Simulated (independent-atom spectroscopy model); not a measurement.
Data sheet for AlV₄S₈ from an independent-atom model

Density 3.533 g/cm³ (from a DFT-relaxed cell); formula mass 487 g/mol; mass fractions Al 5.5 %, V 41.8 %, S 52.7 %.

**Microprobe k-ratios.** k-ratios are calculated against notional pure-element standards by Monte Carlo with 8000 tracks; absorption is included, secondary fluorescence is not, and H to Be give no line.

Beam 25 keV at normal incidence, take-off angle 40°.

```
 line  mass share (%)  k-ratio  k / mass fraction  escaping fraction  mean depth (nm)
Al Kα             5.5   0.0324               0.59               0.43             1300
 V Kα            41.8    0.357               0.85               0.87             1100
 S Kα            52.7    0.464               0.88               0.71             1200
```

**Electron backscattering and penetration.** Monte Carlo simulation with 6000 electron tracks, free-atom Dirac elastic cross sections and the Joy-Luo stopping power; no straggling, secondaries or channelling.

Beam tilt 0° from the normal.

```tsv
beam (keV)	backscatter coefficient	mean exit energy / beam energy	depth holding 99 % of tracks (nm)	median deposition depth (nm)	radius holding 90 % of exits (nm)
3	0.23	0.66	110	37	59
15	0.21	0.64	1500	530	940
25	0.21	0.64	3700	1300	2200
```

Cost: of two timed runs behind this (inputs of 13 atoms), the shorter needed 1.2 s of wall time and the longer 1.6 s, on one thread of Intel Xeon at 2.6 GHz (Ice Lake). The hosts were shared, so the times are rough.
